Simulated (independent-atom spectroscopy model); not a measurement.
# X-ray reflectivity of Hf / Si

Simulated: specular X-ray reflectivity by Parratt recursion with Névot-Croce roughness and Henke factors; no beam divergence or background; θ is the grazing angle of incidence, not 2θ. Photon energy 8047.8 eV; layers from the top.

```tsv
layer	density (g/cm³)	thickness (nm)	roughness of its top (nm)
Hf	12.24	7	0.45
Si	2.33	substrate	0.18
```

(θ (°), log₁₀ R): (0.100, -0.02), (0.150, -0.03), (0.200, -0.04), (0.250, -0.08), (0.300, -0.13), (0.350, -0.20), (0.400, -0.30), (0.450, -0.43), (0.500, -0.61), (0.550, -0.85), (0.600, -1.16), (0.650, -1.56), (0.700, -2.14), (0.750, -3.04), (0.800, -2.98), (0.850, -2.48), (0.900, -2.28), (0.950, -2.21), (1.000, -2.22), (1.050, -2.30), (1.100, -2.44), (1.150, -2.65), (1.200, -2.94), (1.250, -3.38), (1.300, -4.19), (1.350, -5.07), (1.400, -3.89), (1.450, -3.50), (1.500, -3.32), (1.550, -3.25), (1.600, -3.24), (1.650, -3.30), (1.700, -3.41), (1.750, -3.59), (1.800, -3.85), (1.850, -4.22), (1.900, -4.82), (1.950, -5.32), (2.000, -4.73), (2.050, -4.35), (2.100, -4.16), (2.150, -4.06), (2.200, -4.03), (2.250, -4.06), (2.300, -4.14), (2.350, -4.28), (2.400, -4.47), (2.450, -4.72), (2.500, -5.03), (2.550, -5.25), (2.600, -5.19), (2.650, -4.99), (2.700, -4.84), (2.750, -4.74), (2.800, -4.70), (2.850, -4.71), (2.900, -4.76), (2.950, -4.85), (3.000, -4.97), (3.050, -5.13)

The reflectivity stays below one half from 0.45° on. Away from its ends the grid shows 4 minima deeper than 0.02 in log₁₀ R, and log₁₀ R is -5.1 at 3.05°.
